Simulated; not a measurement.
PbO-type CmBi

Level of theory: DFT, PBE+U (U_eff = 4 eV on Cm 5f), scalar-relativistic, collinear spin; plane waves to 420 eV with PAW datasets, Γ-centred 6×6×8 mesh, 0.05 eV Gaussian smearing. The datasets are the program's generated set soft_2.

```xyz
4
Lattice="6.3834 0.0000 0.0000 0.0000 6.3834 0.0000 0.0000 0.0000 4.0183" Properties=species:S:1:pos:R:3 pbc="T T T"
Cm    3.1917    0.0000    1.0902
Cm    0.0000    3.1917    2.9281
Bi    0.0000    0.0000    0.0000
Bi    3.1917    3.1917    0.0000
```

This is a trial structure: such lanthanide and actinide compounds mostly take the rock-salt structure.

At this volume the pressure is -6.0 GPa, so the search was stopped short, and this level's equilibrium lies at a smaller volume.

```
Space group                                  : P4/nmm (No. 129)
Volume                                       : 40.93 Å³/atom
Band gap                                     : zero (metallic)
Magnetic state                               : ferromagnetic (the only order tried)
Site spin moments                            : Cm 7.14; Bi -0.12 μB
Spin moment of the cell                      : 14.60 μB
f electrons (orthogonalised atomic orbitals) : Cm 7.05
```

(1) What does PBE+U give for the Bader charges?

(2) Estimate the density of states at the Fermi level at this level of theory (PBE+U).

Answers:

(1) Cm 1.11; Bi -1.11 e.

(2) 0.43 states/(eV·atom).

Bader charges against formal ones: Cm +1.11 (+3), Bi −1.11 (−3). The cations give up 37 % of the formal charge; Bader charges stay under formal ones because the anions' density reaches into the cations' basins, the more so the higher the formal charge and the softer the anion.

Formal charges Cm³⁺, Bi³⁻ leave Cm³⁺ with an open 5f⁷ shell. The run still finds no gap: within 0.1 eV of the Fermi level the projected states are 49 % Cm 6d, 31 % Bi 6p, 16 % Cm 7s.

For elements this heavy, spin–orbit coupling would shift levels and gaps; it isn't included here. The run wasn't fully tested for a lower electronic state. Site moments are of spin, integrated over atomic spheres. The moments were started parallel, and the real magnetic order may be another.

Run time: the run behind this (4 atoms in its input, 3 SCF iterations) took 4 min of wall time on 2 threads (processor not recorded). The program was a development build.
